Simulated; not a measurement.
An input:

Input:
```yaml
crystal:
  lattice:
    - [-3.2892989088, 3.2892989088, 3.2892989088]
    - [3.2892989088, -3.2892989088, 3.2892989088]
    - [3.2892989088, 3.2892989088, -3.2892989088]
  atoms:
    - { symbol: Sb, position: [0.6930478379, 0.0, 0.0] }
    - { symbol: Sb, position: [0.0, 0.6930478379, 0.0] }
    - { symbol: Sb, position: [0.0, 0.0, 0.6930478379] }
    - { symbol: Sb, position: [0.3069521621, 0.3069521621, 0.3069521621] }
kpoints:
  mp_grid: { grid: [6, 6, 6] }
  band_path:
    path:
      - [[0.0, 0.0, 0.0], [0.5, -0.5, 0.5], [0.0, 0.0, 0.5], [0.0, 0.0, 0.0], [0.25, 0.25, 0.25], [0.5, -0.5, 0.5]]  # Γ-H-N-Γ-P-H
      - [[0.25, 0.25, 0.25], [0.0, 0.0, 0.5]]  # P-N
      - [VBM, CBM]
    npoints: 18
basis: { xc_grid: 2 }
hamiltonian:
  xc: lda
  pseudopotentials: { kind: paw }
scf:
  n_extra_bands: 8
  convergence: { dr2_threshold: 0.0000000001 }
  occupations: { method: fixed }
checkpoint: { write: static.run }
output:
  forces: true
  stress: true
  eigenvalues: true
  cutoff_correction: 700 eV
  dos:
    e_range: [-15.0, 12.0]
    de: 0.05
    nscf_kmesh: { grid: [9, 9, 9] }
    projected: { site_lists: { cell: [Sb] } }
```

How many symmetry operations and irreducible k-points will the run report?

24 operations, 16 of 216 k-points.

With a cutoff of 420 eV, how many plane waves at Γ?

2779.

It took roughly 49 core-seconds on shared server cores.

Space group I-43m. The start of the workflow was typed in or built on a structure type; neither database checked (COD, Materials Project) lists it. It is not the phase usual at ambient conditions (space group No. 166). The LDA relaxation kept the symmetry of its start; of distortions, only those at the zone centre were tested. A crystal of weakly bound molecules computed without a dispersion correction: the cell and the soft elastic constants depend strongly on that. Spin–orbit coupling is left out wherever it is not named.

Potentials: the later of the program's two PAW sets.

The program is a plane-wave DFT code.
